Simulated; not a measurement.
The relaxed structure here is a generated cell of W2C: the first start was made by a random draw of sites in a space group, and the end was not matched to a known phase here, so it may be hypothetical.

A relaxed structure of W₂C. The numbers are results of PBEsol (plane waves to 420 eV, PAW, scalar-relativistic), not measurements.

```cif
data_CW2
_chemical_formula_sum 'C1 W2'
_space_group_name_H-M_alt 'P 1'
_space_group_IT_number 1
_cell_length_a 3.91354
_cell_length_b 3.91354
_cell_length_c 3.91354
_cell_angle_alpha 116.453
_cell_angle_beta 116.453
_cell_angle_gamma 96.262
loop_
_space_group_symop_operation_xyz
  'x, y, z'
loop_
_atom_site_label
_atom_site_type_symbol
_atom_site_fract_x
_atom_site_fract_y
_atom_site_fract_z
_atom_site_occupancy
C1 C 0.00000 0.00000 0.00000 1
W1 W 0.50000 0.00000 0.50000 1
W2 W 0.00000 0.50000 0.50000 1
```

Problem. Determine the symmetry and give the standard cell with its independent sites.

Solution. Space group I4/mmm (No. 139); a = 4.1215 Å, b = 4.1215 Å, c = 5.2240 Å, α = 90.00°, β = 90.00°, γ = 90.00°

```tsv
atom	site	symmetry	x	y	z
C	2a	4/mmm	0.0000	0.0000	0.0000
W	4c	mmm.	0.0000	0.5000	0.0000
```

Problem. Give the shortest distances between elements (the closest pairs, up to four, under 3.6 Å).

Solution. C–W 2.06 Å; W–W 2.61 Å.

```json
{
  "volume_per_atom": "14.79 Å³",
  "band_gap": "no gap (metallic)",
  "Density of states at the Fermi level": "about 0.88 states/eV/atom (0.05 eV Fermi–Dirac broadening, 16×16×16 k-mesh)"
}
```

No spin polarisation in the result.

The run could not lose the symmetry of its start: the end is stationary, and may be a saddle point rather than a minimum.

All atoms sit on sites fixed by symmetry, so only the cell could relax.
